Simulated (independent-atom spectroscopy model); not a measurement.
Angle-resolved photoemission from 0.4 nm VO₂ on Si

Calculated: angle-resolved photoelectron peak ratio of a uniform film on a substrate, with effective attenuation lengths from TPP-2M inelastic mean free paths (nominal band gaps) corrected for elastic scattering by the single-scattering albedo, Dirac-Hartree-Slater cross sections, magic-angle geometry in the dipole approximation. Angles are from the surface normal. Film VO₂ (4.27 g/cm³) on Si (2.33 g/cm³), photon energy 5414.7 eV, peaks V 2s (film) and Si 1s (substrate).

Attenuation lengths: 6.95 nm for the film peak in the film, 5.39 nm for the substrate peak in the film and 6.42 nm in the substrate.

The ratio is R = R∞·[1 − exp(−d/(L_f cos θ))]/exp(−d/(L_s cos θ)), with L_f and L_s the first two lengths and R∞ = 0.2441 the ratio of the bulk signals, which holds the third.

```
emission angle (°)  film/substrate ratio
                 0                0.0147
                10                0.0149
                20                0.0157
                30                0.0171
                40                0.0195
                45                0.0212
                50                0.0235
                55                0.0265
```
